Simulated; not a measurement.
# Formation energy of Ac2Te in the antiCdI2 structure

The computed numbers are results of LDA, scalar-relativistic (no spin polarisation) in a plane-wave PAW code at 600 eV, Γ-centred 8×8×4 mesh, 0.05 eV Gaussian smearing. The datasets are the program's generated set soft_2.

The cell came from substitution into a structure type; whether the compound takes it is for experiment to say.

It takes space group P-3m1 (No. 164, trigonal). Conventional cell: a = 4.244 Å, b = 4.244 Å, c = 7.637 Å, α = 90.00°, β = 90.00°, γ = 120.00°. Around Ac (site symmetry 3m) lie 3 Te at 3.30 Å. Around Te (site symmetry -3m) lie 6 Ac at 3.30 Å. (Shells end 15 % past the nearest neighbour.)

The elements were computed in their standard states with the same datasets, cutoff and functional (metals past bismuth relaxed, though not below 94.5 % of their measured volumes, the rest of the way estimated from pressure and bulk modulus). Absolute energies hang on the potentials; compare differences alone.

Energy of the relaxed cell (3 atoms, smearing extrapolated to zero): -38182.093 eV. Elements, in eV/atom: Ac -15676.210, Te -6827.200.

Q: What is the formation energy?

A: [-38182.093 − (2 × -15676.210 + 1 × -6827.200)] / 3 = -0.82 eV/atom, or -80 kJ per mole of atoms.

The value is for 0 K, without zero-point energy. A negative value shows stability against the elements alone, not against other compounds or structures.

A formal count (Ac³⁺, Te²⁻) leaves 4 electrons a formula unit beyond the anions' closed shells. They go into the bands above the anion p states, which fits the metal found.

The equation of state has an unusual shape (B0′ outside 2.8 to 7.5), so B0 is less sure. Spin–orbit coupling, which matters for such heavy elements, is left out.

Wall time of the runs with 3 atoms in the input, where recorded: LDA fixed-volume relaxation (4 runs), 27 to 34 s each; LDA single point, 46 s. They ran on 4 threads of Arm Neoverse N1. Launch command: `dft run input.yaml --threads 4 --pin off --max-ram 4096MiB --backend cpu --events-out ev --progress --plain --runs-dir out`. The times give a sense of scale, and aren't a controlled comparison. The hosts were shared with other jobs. The program was a development build.
